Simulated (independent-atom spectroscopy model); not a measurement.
# X-ray reflectivity of Au / Al₂O₃

Calculated: specular X-ray reflectivity by Parratt recursion with Névot-Croce roughness and Henke factors; no beam divergence or background; θ is the grazing angle of incidence, not 2θ. Photon energy 8047.8 eV; layers from the top.

```
layer  density (g/cm³)  thickness (nm)  roughness of its top (nm)
   Au            17.72            31.8                        0.1
Al₂O₃             3.95       substrate                       0.89
```

(θ (°), log₁₀ R): (0.080, -0.01), (0.110, -0.02), (0.140, -0.02), (0.170, -0.03), (0.200, -0.04), (0.230, -0.04), (0.260, -0.05), (0.290, -0.06), (0.320, -0.07), (0.350, -0.08), (0.380, -0.09), (0.410, -0.11), (0.440, -0.13), (0.470, -0.16), (0.500, -0.22), (0.530, -0.36), (0.560, -0.59), (0.590, -0.84), (0.620, -0.96), (0.650, -1.10), (0.680, -1.38), (0.710, -1.29), (0.740, -1.44), (0.770, -1.75), (0.800, -1.62), (0.830, -1.63), (0.860, -1.94), (0.890, -2.02), (0.920, -1.86), (0.950, -1.97), (0.980, -2.27), (1.010, -2.24), (1.040, -2.12), (1.070, -2.23), (1.100, -2.49), (1.130, -2.47), (1.160, -2.35), (1.190, -2.44), (1.220, -2.67), (1.250, -2.68)

The reflectivity stays below one half from 0.53° on. Away from its ends the grid shows 5 minima deeper than 0.02 in log₁₀ R, and log₁₀ R is -2.7 at 1.25°.
